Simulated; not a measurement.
Input file:

```yaml
crystal:
  lattice:
    - [6.247385, 0.0, 0.0]
    - [0.0, 6.247385, 0.0]
    - [0.0, 0.0, 6.247385]
  atoms:
    - { symbol: Rb, position: [0.0, 0.0, 0.0] }
    - { symbol: Sr, position: [0.0240100458, 0.5, 0.5] }
    - { symbol: Sr, position: [0.5, 0.0, 0.5] }
    - { symbol: Sr, position: [0.5, 0.5, 0.0] }
basis:
  ecutwfc: 420
kpoints:
  mp_grid: { grid: [6, 6, 6] }
hamiltonian:
  xc: pbe
scf:
  occupations: { method: gaussian, width: 0.1 }
output:
  forces: true
  stress: true
  eigenvalues: true
```

It can be run as
```bash
dft run input.yaml --threads 1 --pin off --backend cpu --events-out ev --progress --plain --runs-dir out  # memory cap (--max-ram) not shown
```

All numbers below come from DFT PBE, scalar-relativistic, plane waves, PAW.

Abridged output:

```
Pseudopotentials: kind: paw
Pseudopotential: Rb, paw, valence charge 9, recommended cutoff 420 eV (normal)
Pseudopotential: Sr, paw, valence charge 10, recommended cutoff 420 eV (normal)
Functional definition: PBE
Crystal: 4 atoms, lattice volume = 243.834 Å³
Basis set: ecut = 420 eV, 4729 PW (Γ), exchange–correlation on 90×90×90 points (8 copies of the dense FFT grid, shifted against one another)
Bands: 24, of which v1, the nominal top of the filled ones, is band 20 counted from 1 (19 counted from 0)
Symmetry: 8 space group operations
Space group: P4mm (ITA 99), of the structure as read, at distance tolerance 6.2e-5 Å
k-points: 40 of 216 (time reversal used)
Initial density: superposition of atomic densities (neutral atoms: chi_scale 0, normalization atom), corrected by the library's trained network
Initial wavefunctions: pseudopotential atomic-orbital guess
Functional: x = pbe(κ = 0.804, μ = 0.21951497), c = pbe(β = 0.06672455)
SCF iter   1: F=—  HF=-13899.477702 eV  |F-HF|=—  |Δ(HF+E_count)|=         —  Δρ=7.11e-4  dr2=1.35e-3  ethr=1.77e-3  ⟨swp⟩=9.8  Hψ=5366  notcnv=0
SCF iter   2: F=—  HF=-13899.478777 eV  |F-HF|=—  |Δ(HF+E_count)|=   1.08e-3  Δρ=4.63e-4  dr2=7.71e-4  ethr=3.45e-6  ⟨swp⟩=3.9  Hψ=2778  notcnv=0
SCF iter   3: F=—  HF=-13899.479027 eV  |F-HF|=—  |Δ(HF+E_count)|=   2.49e-4  Δρ=1.50e-4  dr2=6.20e-5  ethr=1.98e-6  ⟨swp⟩=2.9  Hψ=1386  notcnv=0
SCF iter   4: F=—  HF=-13899.478942 eV  |F-HF|=—  |Δ(HF+E_count)|=   8.43e-5  Δρ=6.43e-5  dr2=2.03e-5  ethr=1.59e-7  ⟨swp⟩=1.3  Hψ=981  notcnv=0
SCF iter   5: F=—  HF=-13899.478936 eV  |F-HF|=—  |Δ(HF+E_count)|=   5.92e-6  Δρ=1.62e-5  dr2=1.10e-6  ethr=5.21e-8  ⟨swp⟩=2.0  Hψ=1149  notcnv=0
SCF iter   6: F=-13899.478937 eV  HF=-13899.478937 eV  |F-HF|=8.74e-9  |Δ(HF+E_count)|=   2.17e-7  Δρ=4.04e-6  dr2=3.42e-8  ethr=2.56e-10  ⟨swp⟩=6.8  Hψ=5875  notcnv=0
SCF 1 converged in 6 iterations: F = -13899.478937 eV  dr2 = 3.42e-8
SCF converged after 6 iterations
Free energy (F): -13899.478937 eV
Harris-Foulkes:  -13899.478937 eV  (|F-HF|=8.74e-9)
Internal energy: -13899.459180 eV  (E = F + TS)
E sigma→0 (E₀):  -13899.469058 eV
Entropy (-TS):   -0.019756 eV (-4.939 meV/atom)
Fermi energy:    4.214325 eV
--- Per-component energies (eV) ---
  E_band       = -533.804862
  E_kinetic    = 913.231443
  E_local      = -3022.910236  (includes V_loc(G=0)·N_el)
  E_nonlocal   = 782.845732
  E_hartree    = 782.067810
  E_xc         = -642.181493
  E_vxc        = -611.900602  (∫ρ·V_xc dr)
  E_paw        = -10702.246429  (= ΣΔE_a)
  E_vpaw       = -159.210542  (= ΣTr[D̂ρ^β])
  E_aug_tail   = -0.000004  (compensation charges beyond the density's cutoff)
  E_ewald      = -2010.266002
  E_smearing   = -0.019756  (= −TS)
--- Forces (eV/Å), atoms counted from 1 ---
  atom   1  Rb    -0.00031982     0.00000000     0.00000000
  atom   2  Sr    -0.18538509     0.00000000     0.00000000
  atom   3  Sr     0.09286047     0.00000000     0.00000000
  atom   4  Sr     0.09286047     0.00000000     0.00000000
--- Stress (GPa, compression-positive) ---
        0.009559       0.000000       0.000000
        0.000000       0.002983       0.000000
        0.000000       0.000000       0.002983
  P = ⅓ Tr σ = 0.0052 GPa (0.052 kbar)
--- Band table (eV; the first three rows and the last of 40) ---
  k-point 0: bands = ["-32.7214", "-32.7133", "-32.7121", "-23.7595", "-14.7306", "-14.7305", "-14.7305", "-14.6881", "-14.6865", "-14.6865", "-14.6305", "-14.6303", "-14.6303", "-7.8936", "-7.8935", "-7.8935", "0.9593", "3.8775", "3.8792", "3.8934", "4.8140", "4.8190", "4.8190", "5.3556"]
  k-point 1: bands = ["-32.7209", "-32.7137", "-32.7122", "-23.7595", "-14.7276", "-14.7272", "-14.7255", "-14.6906", "-14.6876", "-14.6851", "-14.6378", "-14.6326", "-14.6310", "-7.8962", "-7.8938", "-7.8938", "1.0973", "3.5881", "4.0003", "4.0115", "4.8369", "4.8431", "4.8902", "5.3037"]
  k-point 2: bands = ["-32.7195", "-32.7149", "-32.7123", "-23.7594", "-14.7199", "-14.7191", "-14.7133", "-14.6945", "-14.6911", "-14.6837", "-14.6527", "-14.6372", "-14.6351", "-7.9015", "-7.8943", "-7.8942", "1.4936", "2.9080", "4.2708", "4.3655", "4.9069", "4.9154", "5.0685", "5.1781"]
  k-point 39: bands = ["-32.7161", "-32.7161", "-32.7146", "-23.7593", "-14.7384", "-14.7347", "-14.7347", "-14.7336", "-14.6566", "-14.6555", "-14.6555", "-14.6225", "-14.6205", "-7.8987", "-7.8986", "-7.8986", "3.2258", "3.2258", "3.2280", "3.9073", "4.1218", "4.5882", "4.5907", "4.5907"]
```

Self-consistency was reached.

The PBE single point behind this (4 atoms in its input) needed 4.5 s of wall time on one thread (processor not recorded). The program was a development build.
